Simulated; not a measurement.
Method: DFT PBE, scalar-relativistic, plane waves, PAW. Settings: cutoff 420 eV, Γ-centred meshes spaced at most about 0.3 Å⁻¹, and about 0.25 Å⁻¹ or finer for metals (2π included), Gaussian smearing. Collinear spin in cells that started with moments and kept them past the coarse steps, no spin elsewhere.

All energies are static (0 K, no zero-point motion). All come from trial cells, and lower structures may exist.

Problem. Which of these relaxed structures of MnInCu₄ is the lowest in energy?
A.

Space group P4/mmm (No. 123). a = 3.419 Å, b = 3.419 Å, c = 8.380 Å, α = 90.00°, β = 90.00°, γ = 90.00°
| atom | site | symmetry | x | y | z |
| --- | --- | --- | --- | --- | --- |
| Mn | 1a | 4/mmm | 0.0000 | 0.0000 | 0.0000 |
| In | 1b | 4/mmm | 0.0000 | 0.0000 | 0.5000 |
| Cu | 4i | 2mm. | 0.0000 | 0.5000 | 0.7657 |

B.

Space group P6/mmm (No. 191). a = 4.223 Å, b = 4.223 Å, c = 5.522 Å, α = 90.00°, β = 90.00°, γ = 120.00°
```json
{"atom": "Mn", "site": "1b", "symmetry": "6/mmm", "x": "0.0000", "y": "0.0000", "z": "0.5000"}
{"atom": "In", "site": "1a", "symmetry": "6/mmm", "x": "0.0000", "y": "0.0000", "z": "0.0000"}
{"atom": "Cu", "site": "4h", "symmetry": "3m.", "x": "0.3333", "y": "0.6667", "z": "0.7297"}
```

Solution. B. It has space group P6/mmm (No. 191); the next, A, with space group P4/mmm (No. 123), lies 223 meV/atom higher. Largest moments: B 3.6 μB, A 3.8 μB. Counting all near atoms (those within 1.25 times the shortest distance at each site; a plus sign parts nearer from farther groups), the lowest has Mn 14, In 14, Cu 11 and the next has Mn 8, In 8+4, Cu 8. Even the lowest lies +0.09 eV/atom against the elements.

The magnetic state reached may not be the lowest. Cells relaxed within their symmetry can be saddle points. Some structure types and database cells were kept out of the candidates from the start, so a known form may be missing.

Of two of the runs behind this (PBE cell relaxation; inputs of 6 atoms), the shorter took 5.9 min of wall time and the longer 8.1 min, on one thread of Arm Neoverse V2. Launch command: `dft run input.yaml --threads 1 --pin off --max-ram 2560MiB --backend cpu --events-out ev --progress --plain --runs-dir out`. The hosts were shared, and the program was a development build.
